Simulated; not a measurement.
InS:
```
CELL_PARAMETERS angstrom
      4.37733     0.00000     0.00000
      0.00000    10.68074     0.00000
      0.00000     0.00000     3.95041
ATOMIC_POSITIONS crystal
  In 0.37994 0.62011 0.50000
  In 0.62006 0.37989 0.50000
  In 0.87994 0.87989 0.00000
  In 0.12006 0.12011 0.00000
  S  0.51014 0.84962 0.50000
  S  0.48986 0.15038 0.50000
  S  0.01014 0.65038 0.00000
  S  0.98986 0.34962 0.00000
```

Relaxed with PBEsol.

Task: Give charges and volumes of the independent atoms from Bader basins, the unnamed program at the PBEsol level (PAW).

Result: 

```json
[
 {"atom": "In1", "Bader charge (e)": "+0.88", "Bader volume (Å³)": "20.8"},
 {"atom": "S5", "Bader charge (e)": "-0.88", "Bader volume (Å³)": "25.3"}
]
```

Space group Pnnm. The first step of the workflow began from a Materials Project structure, measured or hypothetical; the Crystallography Open Database files this formula in space group No. 58, but the cells were not matched. Its standing as an ambient phase is unchecked. Symmetry was held in the PBEsol relaxation; whether a distortion lowers the energy is not shown.

Potentials: the later of the program's two PAW sets.
